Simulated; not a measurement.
BeS (zinc blende, F-43m) under volume change, the unnamed program at the r²SCAN level (PAW), scaled uniformly.

```csv
V (Å³/atom),E − E(relaxed) (meV/atom),P (GPa),gap on the k-mesh (eV)
13.125,(withheld),(withheld),(withheld)
13.558,17.4,6.77,3.44
13.990,4.1,3.14,3.52
14.423,0.0,0.00,3.59
14.856,3.8,-2.73,3.65
15.288,(withheld),(withheld),(withheld)
15.721,31.0,-7.14,3.76
```

Q: Some entries are withheld; supply them.

A: 
- 15.288, E − E(relaxed) (meV/atom): 14.4
- 15.288, P (GPa): -5.09
- 15.288, gap on the k-mesh (eV): 3.71
- 13.125, E − E(relaxed) (meV/atom): 41.2
- 13.125, P (GPa): 10.96
- 13.125, gap on the k-mesh (eV): 3.36

Q: What does a third-order Birch–Murnaghan fit give for V₀, B₀ and B′?

A: V₀ = 14.42 Å³/atom, B₀ = 97.5 GPa, B′ = 3.7.

Q: How does the gap respond to pressure near equilibrium?

A: dE_g/d ln V ≈ 2.2 eV, so dE_g/dP = −(dE_g/d ln V)/B₀ ≈ -23 meV/GPa (for the gap sampled on this mesh).

The cell was relaxed with r²SCAN under the symmetry of its start.

Potentials: the earlier of the program's two PAW sets. The files were generated under PBE; for other functionals the program regenerates the frozen cores, and for LDA and PBEsol the local potential too.
